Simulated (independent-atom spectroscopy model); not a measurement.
# X-ray reflectivity of LiNbO₃ / BaTiO₃ / Hf / Si

Calculated: specular X-ray reflectivity by Parratt recursion with Névot-Croce roughness and Henke factors; no beam divergence or background; θ is the grazing angle of incidence, not 2θ. Photon energy 6930.3 eV; layers from the top.

| layer | density (g/cm³) | thickness (nm) | roughness of its top (nm) |
| --- | --- | --- | --- |
| LiNbO₃ | 4.26 | 27.2 | 0.63 |
| BaTiO₃ | 5.24 | 19 | 0.92 |
| Hf | 12.38 | 3.36 | 0.18 |
| Si | 2.33 | substrate | 0.47 |

| θ (°) | log₁₀ R |
| --- | --- |
| 0.07 | -0.01 |
| 0.09 | -0.01 |
| 0.11 | -0.02 |
| 0.13 | -0.02 |
| 0.15 | -0.02 |
| 0.17 | -0.03 |
| 0.19 | -0.03 |
| 0.21 | -0.04 |
| 0.23 | -0.04 |
| 0.25 | -0.05 |
| 0.27 | -0.06 |
| 0.29 | -0.08 |
| 0.31 | -0.11 |
| 0.33 | -0.19 |
| 0.35 | -0.61 |
| 0.37 | -0.79 |
| 0.39 | -0.93 |
| 0.41 | -1.12 |
| 0.43 | -0.95 |
| 0.45 | -1.66 |
| 0.47 | -1.66 |
| 0.49 | -1.05 |
| 0.51 | -1.18 |
| 0.53 | -2.18 |
| 0.55 | -1.82 |
| 0.57 | -1.30 |
| 0.59 | -1.40 |
| 0.61 | -2.03 |
| 0.63 | -1.93 |
| 0.65 | -1.44 |
| 0.67 | -1.40 |
| 0.69 | -1.72 |
| 0.71 | -2.34 |
| 0.73 | -1.92 |
| 0.75 | -1.65 |
| 0.77 | -1.73 |
| 0.79 | -2.15 |
| 0.81 | -2.35 |
| 0.83 | -1.91 |
| 0.85 | -1.76 |
| 0.87 | -1.90 |
| 0.89 | -2.30 |
| 0.91 | -2.47 |
| 0.93 | -2.13 |
| 0.95 | -2.03 |
| 0.97 | -2.20 |
| 0.99 | -2.63 |
| 1.01 | -2.69 |
| 1.03 | -2.33 |
| 1.05 | -2.23 |

The reflectivity stays below one half from 0.35° on. Away from its ends the grid shows 8 minima deeper than 0.02 in log₁₀ R, and log₁₀ R is -2.2 at 1.05°.
